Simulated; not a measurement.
Here is the system:

W5Si3 (space group I4/mcm)

```cif
data_Si12W20
_chemical_formula_sum 'Si12 W20'
_space_group_name_H-M_alt 'I4/mcm'
_space_group_IT_number 140
_space_group_name_Hall '-I 4 2c'
_cell_length_a 9.59602
_cell_length_b 9.59602
_cell_length_c 4.92975
_cell_angle_alpha 90.000
_cell_angle_beta 90.000
_cell_angle_gamma 90.000
loop_
_atom_site_label
_atom_site_type_symbol
_atom_site_symmetry_multiplicity
_atom_site_Wyckoff_symbol
_atom_site_fract_x
_atom_site_fract_y
_atom_site_fract_z
_atom_site_occupancy
Si1 Si 4 a 0.00000 0.00000 0.25000 1
Si2 Si 8 h 0.16813 0.33187 0.00000 1
W1 W 16 k 0.22408 0.07519 0.00000 1
W2 W 4 b 0.00000 0.50000 0.25000 1
```
(The calculation used a cell of 16 atoms; values per cell refer to that cell.)

E(V) scan at fixed shape, V₀ the volume above. The atoms relax within the cell's symmetry.

The numbers are results of PBEsol (plane waves to 420 eV, PAW, scalar-relativistic), not measurements. k mesh 9×9×9 (Γ-centred), Fermi-Dirac smearing 0.05 eV. Energies are smeared free energies. Stress and pressure are positive under compression. Left out: 2 of 11 points, with atoms too close for the PAW data. With the shape held, the modulus is that of even scaling; a crystal free to change shape is softer. Spin-orbit coupling is left out, though W is heavy. This structure of W5Si3 comes from the Materials Project and wasn't matched to a measured cell, so whether it has been observed is unchecked. W5Si3 is run without spin polarisation. W5Si3 was relaxed with its symmetry unable to fall. The zero of ΔE is the relaxed starting cell.

The scan covers V/V₀ from 0.964 to 1.060 in 9 points.

**Question.** What is the fitted pressure derivative B₀′?

**Answer.** 4.4.

**Question.** What bulk modulus at fixed cell shape B₀ follows from a third-order Birch-Murnaghan fit?

**Answer.** 285 GPa.

(Under strain, the slope of the energy per volume gives the stress and its curvature an elastic modulus.)
